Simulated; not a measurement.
**BaSi2: vacancy hop by nudged elastic band**

The command:

```bash
dft run input.yaml --threads 4 --pin off --max-ram 8192MiB --backend cpu --events-out ev --progress --plain --runs-dir out
```

The input file (plane waves):

```yaml
crystal:
  lattice:
    - [4.455636, 7.717386, 0.0]
    - [-4.455636, 7.717386, 0.0]
    - [0.0, 0.0, 9.80443]
  atoms:
    - { symbol: Si, position: [0.17099962, 0.16633863, 0.2493064] }
    - { symbol: Si, position: [0.33525134, 0.33299765, 0.25142603] }
    - { symbol: Ba, position: [0.0031565, 0.00072583, 0.00073623] }
    - { symbol: Si, position: [0.16977451, 0.16450728, 0.74773422] }
    - { symbol: Si, position: [0.3290791, 0.33392812, 0.74900115] }
    - { symbol: Ba, position: [0.00097525, 0.00151438, 0.49992644] }
    - { symbol: Si, position: [0.17431385, 0.66475482, 0.25214112] }
    - { symbol: Si, position: [0.33573619, 0.82880704, 0.25075046] }
    - { symbol: Ba, position: [-0.00193581, 0.50366395, -0.0012025] }
    - { symbol: Si, position: [0.16978737, 0.66336519, 0.74581894] }
    - { symbol: Ba, position: [-0.00310166, 0.50260253, 0.49954977] }
    - { symbol: Si, position: [0.66351507, 0.16733731, 0.24863838] }
    - { symbol: Si, position: [0.83384367, 0.33487839, 0.24888845] }
    - { symbol: Ba, position: [0.49858183, 0.00158264, 0.00121314] }
    - { symbol: Si, position: [0.66625204, 0.16812311, 0.74994233] }
    - { symbol: Si, position: [0.83209632, 0.33422001, 0.74859104] }
    - { symbol: Ba, position: [0.50071707, 0.00158529, 0.50033654] }
    - { symbol: Si, position: [0.66510065, 0.67078639, 0.24770223] }
    - { symbol: Si, position: [0.83530038, 0.83478325, 0.24916443] }
    - { symbol: Ba, position: [0.5024272, 0.49604184, -0.00170079] }
    - { symbol: Si, position: [0.6648746, 0.66877646, 0.75196196] }
    - { symbol: Si, position: [0.83154083, 0.83564243, 0.75123689] }
    - { symbol: Ba, position: [0.49947195, 0.49642039, 0.50250179] }
kpoints:
  mp_grid: { grid: [2, 2, 2] }
magnetization:
  spin_polarized: false
scf:
  occupations: { method: fermi_dirac, width: 0.05 }
hamiltonian:
  pseudopotentials: { kind: paw }
  xc: pbe
basis:
  ecutwfc: 420
neb:
  images: 5
  relax_end_points: true
  climbing: true
  f_tol: 0.1
  max_iterations: 40
  order_check: false
  final_atoms:
    - { symbol: Si, position: [0.17099962, 0.16633863, 0.2493064] }
    - { symbol: Si, position: [0.33525134, 0.33299765, 0.25142603] }
    - { symbol: Ba, position: [0.0031565, 0.00072583, 0.00073623] }
    - { symbol: Si, position: [0.16977451, 0.16450728, 0.74773422] }
    - { symbol: Si, position: [0.3290791, 0.33392812, 0.74900115] }
    - { symbol: Ba, position: [0.00097525, 0.00151438, 0.49992644] }
    - { symbol: Si, position: [0.17431385, 0.66475482, 0.25214112] }
    - { symbol: Si, position: [0.33573619, 0.82880704, 0.25075046] }
    - { symbol: Ba, position: [-0.00193581, 0.50366395, -0.0012025] }
    - { symbol: Si, position: [0.33730531, 0.82982742, 0.7530556] }
    - { symbol: Ba, position: [-0.00310166, 0.50260253, 0.49954977] }
    - { symbol: Si, position: [0.66351507, 0.16733731, 0.24863838] }
    - { symbol: Si, position: [0.83384367, 0.33487839, 0.24888845] }
    - { symbol: Ba, position: [0.49858183, 0.00158264, 0.00121314] }
    - { symbol: Si, position: [0.66625204, 0.16812311, 0.74994233] }
    - { symbol: Si, position: [0.83209632, 0.33422001, 0.74859104] }
    - { symbol: Ba, position: [0.50071707, 0.00158529, 0.50033654] }
    - { symbol: Si, position: [0.66510065, 0.67078639, 0.24770223] }
    - { symbol: Si, position: [0.83530038, 0.83478325, 0.24916443] }
    - { symbol: Ba, position: [0.5024272, 0.49604184, -0.00170079] }
    - { symbol: Si, position: [0.6648746, 0.66877646, 0.75196196] }
    - { symbol: Si, position: [0.83154083, 0.83564243, 0.75123689] }
    - { symbol: Ba, position: [0.49947195, 0.49642039, 0.50250179] }
```

Origin of the cell: a database entry, scaled a little.

The cell is 2×2×2 cells of BaSi2 with one Si taken out; atom 10 (Si) hops into the empty site, 2.58 Å away before the end points are relaxed. All atoms were shaken by about 0.02 Å first.

Output (shortened):

```
SCF iter   1: F=—  HF=-57140.746520 eV  Δρ=2.32e-3  dr2=8.90e-2  defer=24
SCF iter   2: F=—  HF=-57140.725991 eV  Δρ=1.22e-3  dr2=1.98e-2  defer=63
SCF iter   3: F=—  HF=-57140.723860 eV  Δρ=5.77e-4  dr2=1.46e-2  defer=63
[… 3 lines left out …]
SCF iter   7: F=—  HF=-57140.722875 eV  Δρ=1.12e-5  dr2=2.85e-6  defer=70
SCF iter   8: F=—  HF=-57140.722876 eV  Δρ=3.59e-6  dr2=2.35e-7  defer=70
SCF iter   9: F=-57140.722876 eV  HF=-57140.722876 eV  Δρ=1.71e-6  dr2=9.44e-8
NEB iter   1: max|band force component| = 5.407e-1 eV/Å  barrier→ = 1.7882 eV  barrier← = 1.7881 eV  Δτ_max = 0.1276 Å  (62 SCF iters)
NEB iter   2: max|band force component| = 3.201e-1 eV/Å  barrier→ = 1.5561 eV  barrier← = 1.5560 eV  CI = image 3  Δτ_max = 0.0662 Å  (42 SCF iters)
NEB iter   3: max|band force component| = 2.086e-1 eV/Å  barrier→ = 1.4821 eV  barrier← = 1.4820 eV  CI = image 3  Δτ_max = 0.0536 Å  (42 SCF iters)
NEB iter   4: max|band force component| = 4.425e-2 eV/Å  barrier→ = 1.4715 eV  barrier← = 1.4715 eV  CI = image 3  Δτ_max = 0.0290 Å  (37 SCF iters)
NEB iter   5: max|band force component| = 1.138e-1 eV/Å  barrier→ = 1.4695 eV  barrier← = 1.4695 eV  CI = image 3  Δτ_max = 0.0285 Å  (7 SCF iters)
NEB iter   6: max|band force component| = 2.217e-2 eV/Å  barrier→ = 1.4695 eV  barrier← = 1.4694 eV  CI = image 3  Δτ_max = 0.0000 Å  (35 SCF iters)
--- NEB band (7 images, 6 band iterations, 225 SCF iterations, 70 more in tests of the images' electronic states and relaxations of end points) ---
  forward barrier  = 1.469455 eV
  backward barrier = 1.469419 eV
  lagrangian_above_aufbau_ev (what the smearing adds, to first order; not taken off the barriers): saddle image -0.053847 eV, end points -0.039537 and -0.039507 eV
  climbing image's point = of an order that was not read
  energies are F+E_penalty+E_count in eV, relative to image 0
  image     s (Å)  Δ vs image 0  max|band force component| (eV/Å)
      0    0.0000      0.000000                                 —
      1    0.5284      0.262773                          2.052e-2
      2    1.0568      0.984499                          1.708e-2
  *   3    1.5849      1.469455                          7.377e-3
      4    2.1125      0.985410                          1.849e-2
      5    2.6403      0.264106                          2.217e-2
      6    3.1681      0.000036                                 —
```

The converged band:

```csv
image,path over all atoms (Å),ΔF (eV),Si x,y,z (Å)
0,0.00,0.000,-2.23,6.33,7.35
1,0.53,0.263,-2.23,6.70,7.35
2,1.06,0.984,-2.23,7.21,7.35
3,1.58,1.469,-2.23,7.72,7.35
4,2.11,0.985,-2.23,8.24,7.35
5,2.64,0.264,-2.23,8.74,7.35
6,3.17,0.000,-2.23,9.12,7.35
```

Highest image (3), forces in eV/Å:

```xyz
23
Lattice="4.456 7.717 0.000 -4.456 7.717 0.000 0.000 0.000 9.804" Properties=species:S:1:pos:R:3:forces:R:3 pbc="T T T" image=3
Si    0.005    2.587    2.450    0.000    0.000    0.000
Si   -0.003    5.142    2.450    0.000    0.001    0.000
Ba   -0.082    0.006    0.010    0.000    0.000    0.000
Si   -0.104    2.640    7.352    0.000    0.004    0.000
Si    0.106    5.089    7.352    0.002   -0.002    0.000
Ba   -0.082    0.006    4.890    0.000    0.000    0.000
Si   -2.227    6.444    2.450    0.000   -0.001    0.000
Si   -2.227    9.002    2.450    0.000    0.001    0.000
Ba   -2.227    3.983   -0.032    0.001    0.002    0.000
Si   -2.227    7.723    7.352   -0.001    0.000    0.000
Ba   -2.227    3.983    4.932    0.001    0.002    0.000
Si    2.229    6.373    2.450    0.000    0.002    0.000
Si    2.229    9.074    2.450    0.000   -0.002    0.000
Ba    2.229    3.747   -0.032    0.000   -0.002    0.000
Si    2.230    6.228    7.352   -0.007    0.002    0.000
Si    2.229    9.218    7.352    0.001   -0.001    0.000
Ba    2.229    3.747    4.932    0.000   -0.002    0.000
Si   -0.003   10.305    2.450    0.000   -0.001    0.000
Si    0.005   12.860    2.450    0.000    0.001    0.000
Ba    0.083    7.723    0.009    0.000    0.000    0.000
Si    0.106   10.358    7.352    0.000    0.005    0.000
Si   -0.104   12.807    7.352    0.005   -0.007    0.000
Ba    0.083    7.723    4.891    0.000    0.000    0.000
```

Barrier of this path: 1.47 eV forwards, 1.47 eV backwards, after 6 band iterations.

Caveats: the k mesh is coarse if the cell is a metal; a small cell with a neutral vacancy and no spin, whose shape can make like sites unlike; the cell is held at a rescaled volume, and strain moves barriers; the hop was drawn among near neighbours and need not be the easiest path; few images and a loose tolerance, and neither the top nor the ends were tested for their order.

Time: 6.4 min on 4 threads of Arm Neoverse V2, on a shared host, peak memory 3.6 GiB, from the program's own first density.
